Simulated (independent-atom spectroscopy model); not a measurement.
Calculated thin-foil intensities (RBEB ionisation, xraylib yields and rates) for an ideal detector. Only a fixed set of main lines is modelled (Kα, Kβ; from Sc Lℓ, Lη, Lα, Lβ1-4,6,15, Lγ1-3; from Gd Mα and Mβ, which are rough), and Siegbahn partners within 80 eV are merged at their weighted mean. Lines under 0.5 % are left out. Conditions: 200 keV beam, spectrum up to 20 keV.

**Question.** Every element of the compound shows at least one peak. Which elements are present, and in what ratio?

| energy (keV) | relative intensity |
| --- | --- |
| 0.395 | 9.0 |
| 0.401 | 3.2 |
| 0.452 | 22.1 |
| 0.458 | 8.2 |
| 0.529 | 3.0 |
| 0.811 | 1.5 |
| 0.929 | 24.1 |
| 0.949 | 6.2 |
| 1.022 | 1.2 |
| 2.634 | 0.93 |
| 2.984 | 24.8 |
| 3.151 | 9.4 |
| 3.223 | 2.3 |
| 3.348 | 2.3 |
| 3.520 | 0.88 |
| 4.509 | 100.0 |
| 4.932 | 13.0 |
| 8.041 | 23.0 |
| 8.905 | 3.1 |

In this model the signal per atom, relative to the largest, is 1.00 for the peak at 4.509, 0.964 for the peak at 0.929, 0.991 for the peak at 2.984.

**Answer.** Ti₄CuAg. Assignments: 0.395 Ti Lℓ, 0.401 Ti Lη, 0.452 Ti Lα1,2, 0.458 Ti Lβ1, 0.529 Ti Lβ3,4, 0.811 Cu Lℓ, 0.929 Cu Lα1,2, 0.949 Cu Lβ1, 1.022 Cu Lβ3,4, 2.634 Ag Lℓ, 2.984 Ag Lα1,2, 3.151 Ag Lβ1, 3.223 Ag Lβ3,4, 3.348 Ag Lβ2,15, 3.520 Ag Lγ1, 4.509 Ti Kα1,2, 4.932 Ti Kβ1,3, 8.041 Cu Kα1,2, 8.905 Cu Kβ1,3. Intensity over signal per atom gives Ti 100.0/1.00 ≈ 100, Cu 24.1/0.964 ≈ 25, Ag 24.8/0.991 ≈ 25, in the ratio 4 : 1 : 1.
